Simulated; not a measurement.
LuAlN₂:
```
CELL_PARAMETERS angstrom
      3.39801     0.00000     0.00000
     -1.69901     2.94276     0.00000
      0.00000     0.00000     5.34423
ATOMIC_POSITIONS crystal
  Lu 0.33333 0.66667 0.99434
  N  0.33333 0.66667 0.41375
  Al 0.66667 0.33333 0.50641
  N  0.66667 0.33333 0.85550
```

DFT-PBEsol with PAW potentials gives a gap of 2.11 eV without spin–orbit coupling, maximum at H, minimum at Γ.

Problem. What happens when spin–orbit coupling is switched on?

Solution. The gap decreases by 0.10 eV, to 2.01 eV; maximum at H, minimum at Γ.

Problem. Give the electron effective mass with spin–orbit coupling.

Solution. 0.24, 0.24, 0.36 mₑ (principal values).

Problem. Give the hole effective mass with spin–orbit coupling.

Solution. 1.7, 1.7, 3.6 mₑ (principal values).

Space group P3m1. The start of the workflow was typed in or built on a structure type; neither database checked (COD, Materials Project) lists it. Whether it is the stable phase at ambient conditions was not checked. The cell was relaxed with PBEsol under the symmetry of its start; whether a distortion lowers the energy is not shown.

Potentials: the earlier of the program's two PAW sets. The files were generated under PBE; for other functionals the program regenerates the frozen cores, and for LDA and PBEsol the local potential too.
